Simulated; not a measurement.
ZnCl₂ in space group P4_2/nmc (No. 137; Zn on 2a, Cl on 4d), PBE (plane waves, PAW). The conduction-band minimum lies at Γ, with 1 equivalent valley. Second derivatives d²E/dk² of the lowest band at one valley (eV·Å²), along Cartesian directions:

| direction | d²E/dk² |
|---|---|
| [100] | 18.07 |
| [010] | 18.07 |
| [001] | 12.93 |
| [110] | 18.08 |
| [101] | 15.50 |
| [011] | 15.50 |

**Question.** Find the principal effective masses, the density-of-states mass and the conductivity mass.

**Answer.** Off-diagonal terms follow from H_xy = H[110] − (H_xx + H_yy)/2, and m*/mₑ = 7.620 eV·Å² over each eigenvalue: 0.42, 0.42, 0.59. One valley's DOS mass (m₁m₂m₃)^(1/3) = 0.47, conductivity mass 3/(Σ 1/mᵢ) = 0.47 mₑ.

**Question.** What effective density of states Nc follows at 300 K for parabolic valleys?

**Answer.** Nc = 2.509e19 × 1 × (0.47)^(3/2) ≈ 8.1e18 cm⁻³.

The first step of the workflow began from a Materials Project structure, measured or hypothetical; the Crystallography Open Database files this formula in space group No. 137, but the cells were not matched. Its standing as an ambient phase is unchecked. The PBE relaxation kept the symmetry of its start; its stability against distortions is not shown here. The volume lies over 15 % above that of the usual cell of this phase: another minimum, or an error of the functional. A crystal of weakly bound layers computed without a dispersion correction: the cell and the soft elastic constants depend strongly on that.

Potentials: the later of the program's two PAW sets.

Edges and masses are those of Kohn–Sham bands, whose gap is no quasiparticle gap.
